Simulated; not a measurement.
**fluorite-structured RaI₂**

Method: PBE with spin–orbit coupling; two-component spinors; PAW, 600 eV, Γ-centred 8×8×8 mesh, 0.05 eV Gaussian smearing; PAW files: the program's generated set soft_2.

```xyz
3
Lattice="0.0000 4.2591 4.2591 4.2591 0.0000 4.2591 4.2591 4.2591 0.0000" Properties=species:S:1:pos:R:3 pbc="T T T"
Ra    0.0000    0.0000    0.0000
I     2.1295    2.1295    2.1295
I     6.3886    6.3886    6.3886
```

The cell came from substitution into a structure type; whether the compound takes it is for experiment to say.

The pressure at this geometry is 0.0 GPa.

Task: Which orbitals make up the states within about 0.6 eV of the valence edge?

Result: I 5p 99 % (shares among the projected shells); the gap is 3.51 eV. The projected shells catch only 30 % of the states at the conduction edge, which lie mostly on empty orbitals that aren't projected.

Density of states (tetrahedra, averaged over 0.4 eV; states/eV per cell of 3 atoms; energy in eV from the Fermi level; projections on Löwdin-orthogonalised atomic orbitals, summed over sites):

| E | total | I 5p | Ra 7s | Ra 6p | I 5s |
| --- | --- | --- | --- | --- | --- |
| -4.45 | 0.0 | 0.0 | 0.0 | 0.0 | 0.0 |
| -4.05 | 3.6 | 3.2 | 0.3 | 0.0 | 0.0 |
| -3.65 | 5.3 | 5.0 | 0.1 | 0.1 | 0.0 |
| -3.25 | 4.7 | 4.5 | 0.1 | 0.0 | 0.0 |
| -2.85 | 5.3 | 5.0 | 0.1 | 0.0 | 0.0 |
| -2.45 | 4.0 | 3.8 | 0.1 | 0.0 | 0.0 |
| -2.05 | 6.6 | 6.4 | 0.0 | 0.1 | 0.0 |
| -1.65 | 0.6 | 0.6 | 0.0 | 0.0 | 0.0 |
| -1.25 | 0.0 | 0.0 | 0.0 | 0.0 | 0.0 |
| -0.85 | 0.0 | 0.0 | 0.0 | 0.0 | 0.0 |
| -0.45 | 0.0 | 0.0 | 0.0 | 0.0 | 0.0 |
| -0.05 | 0.0 | 0.0 | 0.0 | 0.0 | 0.0 |
| 0.35 | 0.0 | 0.0 | 0.0 | 0.0 | 0.0 |
| 0.75 | 0.0 | 0.0 | 0.0 | 0.0 | 0.0 |
| 1.15 | 0.0 | 0.0 | 0.0 | 0.0 | 0.0 |
| 1.55 | 0.0 | 0.0 | 0.0 | 0.0 | 0.0 |
| 1.95 | 0.2 | 0.0 | 0.1 | 0.0 | 0.0 |
| 2.35 | 1.8 | 0.0 | 0.4 | 0.0 | 0.0 |
| 2.75 | 4.1 | 0.0 | 0.2 | 0.0 | 0.0 |
| 3.15 | 5.3 | 0.1 | 0.5 | 0.0 | 0.0 |
| 3.55 | 4.8 | 0.1 | 0.4 | 0.0 | 0.0 |
| 3.95 | 4.1 | 0.2 | 0.6 | 0.0 | 0.0 |

Formal charges Ra²⁺, I⁻ balance and leave closed shells on every ion, so a band insulator is expected, and the gap is 3.51 eV.

Kohn–Sham gaps of semilocal functionals lie under measured ones, often by a third or more.

Wall time of the runs with 3 atoms in the input: PBE single point, 57 s; PBE single point with spin-orbit coupling, 2.2 min. They ran on 2 threads (processor not recorded). This isn't a like-for-like benchmark. The program was a development build.
